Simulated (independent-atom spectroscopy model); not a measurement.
Simulated for a thin foil from relativistic binary-encounter-Bethe cross sections with tabulated yields, Coster-Kronig feeding and branching; no absorption or detector response. Only a fixed set of main lines is modelled (Kα, Kβ; from Sc Lℓ, Lη, Lα, Lβ1-4,6,15, Lγ1-3; from Gd Mα and Mβ, which are rough), and Siegbahn partners within 80 eV are merged at their weighted mean. Lines under 0.5 % are left out. Conditions: 100 keV beam, spectrum up to 10 keV.

Question: Which composition gives this spectrum?

| energy (keV) | relative intensity |
| --- | --- |
| 0.811 | 6.2 |
| 0.831 | 1.5 |
| 0.929 | 100.0 |
| 0.949 | 25.7 |
| 1.022 | 5.0 |
| 2.307 | 90.4 |
| 2.464 | 5.6 |
| 3.954 | 1.6 |
| 4.331 | 0.52 |
| 4.465 | 42.4 |
| 4.827 | 18.8 |
| 4.897 | 7.4 |
| 5.157 | 6.7 |
| 5.531 | 3.0 |
| 5.804 | 1.7 |
| 8.041 | 82.9 |
| 8.905 | 11.1 |

In this model the signal per atom, relative to the largest, is 1.00 for the peak at 0.929, 0.904 for the peak at 2.307, 0.848 for the peak at 4.465.

A. BaCu₄S₃
B. Ba₂Cu₂S₃
C. BaCu₂S₂
D. BaCuS₂

Answer: C. Assignments: 0.811 Cu Lℓ, 0.831 Cu Lη, 0.929 Cu Lα1,2, 0.949 Cu Lβ1, 1.022 Cu Lβ3,4, 2.307 S Kα1,2, 2.464 S Kβ1,3, 3.954 Ba Lℓ, 4.331 Ba Lη, 4.465 Ba Lα1,2, 4.827 Ba Lβ1, 4.897 Ba Lβ3,4, 5.157 Ba Lβ2,15, 5.531 Ba Lγ1, 5.804 Ba Lγ2,3, 8.041 Cu Kα1,2, 8.905 Cu Kβ1,3. Intensity over signal per atom gives Cu 100.0/1.00 ≈ 100, S 90.4/0.904 ≈ 100, Ba 42.4/0.848 ≈ 50, in the ratio 2 : 2 : 1.
